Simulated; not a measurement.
How far is this TaSi2 from the hull?

Method: DFT PBE, scalar-relativistic, plane waves, PAW. Settings: cutoff 420 eV, Γ-centred meshes spaced at most about 0.3 Å⁻¹, and about 0.25 Å⁻¹ or finer for metals (2π included), Gaussian smearing. No spin polarisation.

Formation energies are uncorrected and refer to the elements' standard structures at the same level.

Temperature and zero-point effects are left out. These runs have no spin–orbit coupling, which can matter for Ta.

The competitors are the elements and 4 reference phases of this chemical system (from databases or known types: Ta2Si, Ta3Si, Ta5Si3, TaSi2), relaxed at the same level; other known phases may be missing.

The candidate was reached from: Gd2In type (P6_3/mmc).

```yaml
crystal:
  lattice:
    - [4.59143, 0.00000, 0.00000]
    - [-2.29571, 3.97629, 0.00000]
    - [0.00000, 0.00000, 5.04820]
  atoms:
    - { symbol: Ta, position: [0.33333, 0.66667, 0.25000] }
    - { symbol: Ta, position: [0.66667, 0.33333, 0.75000] }
    - { symbol: Si, position: [0.33333, 0.66667, 0.75000] }
    - { symbol: Si, position: [0.66667, 0.33333, 0.25000] }
    - { symbol: Si, position: [0.00000, 0.00000, 0.00000] }
    - { symbol: Si, position: [0.00000, 0.00000, 0.50000] }
```

Question: Where does it stand against these competitors?

Answer: Not the lowest form: another structure of the same formula lies lower. Its formation energy is 0.128 eV/atom. The lowest competing phase at this composition is this:

```
phase       space group  source  share of atoms  ΔE_f (eV/atom)
TaSi2  P6_422 (No. 181)     COD          1.0000          -0.479
```

The candidate lies 0.61 eV/atom above this phase. The candidate matches no cell in the subsets of the Crystallography Open Database and the Materials Project at hand. The margin is far too high for a likely synthesis. It has the Ni2In type. It holds Si–Si chains (shortest 2.52 Å).
